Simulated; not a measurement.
Kick test of a cell of KHfO₂

It was reached by relaxing an invented guess, and it needn't be the stable form of this composition.

All numbers below come from an electronic-structure code, DFT PBE, scalar-relativistic, plane waves, PAW. Plane waves to 420 eV, a k mesh through Γ of 12×10×6 on the computed 4-atom cell and Gaussian smearing (0.10 eV); no spin polarisation.

The cell below (4 atoms, space group Pmmm (No. 47)) is relaxed within its symmetry.

```
CELL_PARAMETERS angstrom
3.10367 0.00000 0.00000
0.00000 3.47802 0.00000
0.00000 0.00000 6.30974
ATOMIC_POSITIONS crystal
K 0.50000 0.50000 0.50000
Hf 0.50000 0.00000 0.00000
O 0.00000 0.00000 0.21729
O 0.00000 0.00000 0.78271
```

For the test a repeat of it with 8 atoms (edges 3.10, 3.48, 12.62 Å) was strained at random (σ = 1.5 % a component), the atoms were moved at random (σ = 0.10 Å), and all was relaxed again on a coarse 8×6×2 mesh (in the run’s order of axes) with 0.20 eV smearing, with no symmetry imposed.

Spin–orbit coupling, which can matter for Hf, is left out. An odd number of electrons in the primitive cell allows no gap without spin; a larger cell or a magnetic state could open one.

Question: Is the structure stable against such a distortion?

Answer: It returns, within 1 meV/atom of the unmoved cell on that mesh and with the same symmetry when read at 0.1 Å (P2/m at 0.01 Å, so small strains and shifts remain). No instability shows in this cell; modes of other wave vectors, which need another repeat, aren't tested.

Wall times, where recorded: PBE single point (8 atoms), 26 s; PBE cell relaxation (2 runs, 4 to 8 atoms), 4.2 to 12 min each. They ran on one thread of Intel Xeon at 2.5 GHz (Skylake/Cascade Lake). Launch command: `dft run input.yaml --threads 1 --pin off --max-ram 2560MiB --backend cpu --events-out ev --progress --plain --runs-dir out`. This isn't a like-for-like benchmark. The hosts were shared, so the times are rough. The program was a development build.
